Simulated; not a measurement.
The relaxed structure here is a generated cell of ZrN: the first start was made by placing the elements on the sites of a structure type, and the end was not matched to a known phase here, so it may be hypothetical. Known forms of ZrN include space group No. 225.

The end point of a relaxation of ZrN. Level of theory: PBEsol (plane waves to 420 eV, PAW, scalar-relativistic).

```
CELL_PARAMETERS angstrom
      5.61648     0.00000     0.00000
      0.00000     3.00232     4.99618
      0.00000    -3.00232     4.99618
ATOMIC_POSITIONS crystal
  Zr 0.75000 0.62861 0.40187
  Zr 0.25000 0.40187 0.62861
  Zr 0.75000 0.02515 0.62912
  Zr 0.25000 0.00427 0.43125
  Zr 0.75000 0.43125 0.00427
  Zr 0.25000 0.62912 0.02515
  N  0.75000 0.78884 0.01864
  N  0.25000 0.01864 0.78884
  N  0.00000 0.34375 0.34375
  N  0.50000 0.34375 0.34375
  N  0.00000 0.67519 0.67519
  N  0.50000 0.67519 0.67519
```

### Question
Determine the symmetry and give the standard cell with its independent sites.

### Answer
Space group Ama2 (No. 40); a = 5.6165 Å, b = 6.0046 Å, c = 9.9924 Å, α = 90.00°, β = 90.00°, γ = 90.00°

| atom | site | symmetry | x | y | z |
|---|---|---|---|---|---|
| Zr | 4b | m.. | 0.2500 | 0.3866 | 0.0152 |
| Zr | 4b | m.. | 0.2500 | 0.3020 | 0.3271 |
| Zr | 4b | m.. | 0.7500 | 0.2135 | 0.2178 |
| N | 4b | m.. | 0.2500 | 0.1149 | 0.9037 |
| N | 4a | ..2 | 0.0000 | 0.0000 | 0.3437 |
| N | 4a | ..2 | 0.0000 | 0.0000 | 0.6752 |

### Question
Give the shortest distances between elements (the closest pairs, up to four, under 3.6 Å).

### Answer
N–Zr 1.98 Å; N–N 2.77 Å; Zr–Zr 3.03 Å.

Volume per atom: 14.04 Å³
Density: 6.22 g/cm³
Band gap: no gap (metallic)
Density of states at the Fermi level: about 0.36 states/eV/atom (0.05 eV Fermi–Dirac broadening, 8×9×9 k-mesh)

No spin polarisation in the result.

The run could not lose the symmetry of its start, so the end can be a saddle point.

It was reached from a disturbed copy of a Amm2 (No. 38) cell, against which it lies -0.51 eV/atom.
